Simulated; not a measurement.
# Quadrupolar parameters in K₂PtC₆N₆

The cell is a refined structure from the COD, its atoms then relaxed with PBE in this cell.

```
K Pt C N
1.0
     7.39280    0.00000    0.00000
    -3.69640    6.40235    0.00000
     0.00000    0.00000    6.66130
K Pt C N
2 1 6 6
Direct
  0.33333 0.66667 0.50000
  0.66667 0.33333 0.50000
  0.00000 0.00000 0.00000
  0.22301 0.22301 0.17397
  0.77699 0.00000 0.17397
  0.00000 0.77699 0.17397
  0.77699 0.77699 0.82603
  0.00000 0.22301 0.82603
  0.22301 0.00000 0.82603
  0.35132 0.35132 0.27508
  0.64868 0.00000 0.27508
  0.00000 0.64868 0.27508
  0.64868 0.64868 0.72492
  0.00000 0.35132 0.72492
  0.35132 0.00000 0.72492
```

Sites (sets of like atoms) are named by element and the number of their first atom in this list.

Level of theory: DFT, PBE, plane waves and PAW, scalar-relativistic, 420 eV cutoff, Γ-centred 5×5×5 k-points, Fermi–Dirac smearing 0.05 eV.

C_Q = eQV_zz/h, which is 24.18 MHz for Q = 1 b and V_zz = 10²¹ V/m²; η = (V_xx − V_yy)/V_zz. Directions are in the Cartesian axes of the cell vectors above, for the atom listed; none is given where the gradient is under 0.02 or η is above 0.95.

```tsv
site	first atom	first shell	V_zz (10²¹ V/m²)	η	direction of V_zz (x, y, z)
K	1	6 N at 2.83 Å	0.75	0.00	0.00 0.00 1.00
Pt	3	6 C at 2.02 Å	-0.48	0.00	0.00 0.00 1.00
C	4	1 N at 1.16 Å, 1 Pt at 2.02 Å, angle 180°	-3.97	0.08	0.41 0.70 0.58
N	10	1 C at 1.16 Å; also 2 K at 2.83 Å, 1 Pt at 3.18 Å	-7.23	0.00	0.41 0.70 0.58
```

An axis of threefold or higher order runs through K and Pt, so V_zz lies along it and η is zero. At C V_zz points along the shorter of its two bonds, to N (within 1°). At N V_zz points along its bond to C (within 1°).

Spin–orbit coupling is left out, which by the program's warning shifts gradients at and beside heavy atoms such as Pt by some per cent, and by up to a factor of two. The database entry as given showed forces above 3 eV/Å or a pressure above 30 GPa, though relaxing it moves no atom far.

Run time: the run behind this (15 atoms in its input) took 98 s (wall time) on one thread of Arm Neoverse V1, with a peak memory of 0.68 GiB. Launch command: `dft run input.yaml --threads 1 --pin off --max-ram 3072MiB --backend cpu --events-out ev --progress --plain --runs-dir out`. The host was shared, and the program was a development build.
